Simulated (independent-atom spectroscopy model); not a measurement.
**X-ray reflectivity of Ag / Be / Ta / Sc / MgO**

Model calculation of the specular X-ray reflectivity by Parratt recursion with Névot-Croce roughness and Henke factors; no beam divergence or background; θ is the grazing angle of incidence, not 2θ. Photon energy 8047.8 eV; layers from the top.

| layer | density (g/cm³) | thickness (nm) | roughness of its top (nm) |
| --- | --- | --- | --- |
| Ag | 9.27 | 4.33 | 0.42 |
| Be | 1.83 | 15.5 | 0.24 |
| Ta | 15.04 | 31.1 | 0.75 |
| Sc | 2.78 | 36.6 | 0.78 |
| MgO | 3.58 | substrate | 0.82 |

```
θ (°)  log₁₀ R
 0.06    -0.01
 0.07    -0.02
 0.08    -0.02
 0.09    -0.02
  0.1    -0.02
 0.11    -0.03
 0.12    -0.03
 0.13    -0.03
 0.14    -0.04
 0.15    -0.04
 0.16    -0.04
 0.17    -0.05
 0.18    -0.05
 0.19    -0.06
  0.2    -0.06
 0.21    -0.07
 0.22    -0.08
 0.23    -0.10
 0.24    -0.13
 0.25    -0.19
 0.26    -0.41
 0.27    -0.65
 0.28    -0.10
 0.29    -0.05
  0.3    -0.05
 0.31    -0.06
 0.32    -0.07
 0.33    -0.08
 0.34    -0.09
 0.35    -0.10
 0.36    -0.12
 0.37    -0.15
 0.38    -0.18
 0.39    -0.23
  0.4    -0.32
 0.41    -0.47
 0.42    -0.65
 0.43    -0.59
 0.44    -0.36
 0.45    -0.24
```

Away from its ends the grid shows 2 minima deeper than 0.02 in log₁₀ R, and log₁₀ R is -0.2 at 0.45°.
